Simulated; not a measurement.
**A decomposition energy, worked out: Sn3Ru**

The calculation used DFT PBE, scalar-relativistic, plane waves, PAW. Settings: cutoff 420 eV, Γ-centred meshes spaced at most about 0.3 Å⁻¹, and about 0.25 Å⁻¹ or finer for metals (2π included), Gaussian smearing. No spin polarisation.

Formation energies are uncorrected and refer to the elements' standard structures at the same level. The references include grey tin.

All energies are static (0 K, no zero-point motion).

A trial structure of Sn3Ru (reached from: Rb3Cd type (Fm-3m); relaxed: space group Fm-3m (No. 225), a = 7.028 Å) has a formation energy of 0.370 eV/atom. At its composition the lowest mixture among the elements and 4 reference phases computed alike (others may be missing) consists of these:

| phase | source | ΔE_f (eV/atom) |
| --- | --- | --- |
| Sn (solid) | element | 0.000 |
| Sn7Ru3 (Im-3m) | Materials Project | -0.181 |

Question: Write the balanced decomposition and find its energy per atom, per formula unit and per mole of formula units.

Answer: Balancing Sn and Ru gives 3 Sn3Ru → 2 Sn + Sn7Ru3. The left side holds 12 atoms, and the products take 2/12 (Sn) and 10/12 (Sn7Ru3) of them. The mixture therefore lies at 2/12 × (0.000) + 10/12 × (-0.181) = -0.151 eV/atom. The reaction energy is -0.151 − (0.370) = -0.521 eV/atom. Times 4 atoms that is -2.084 eV per Sn3Ru, and times 96.485 it is -201 kJ per mole of Sn3Ru. Decomposition is downhill, so the trial structure is unstable against this mixture.
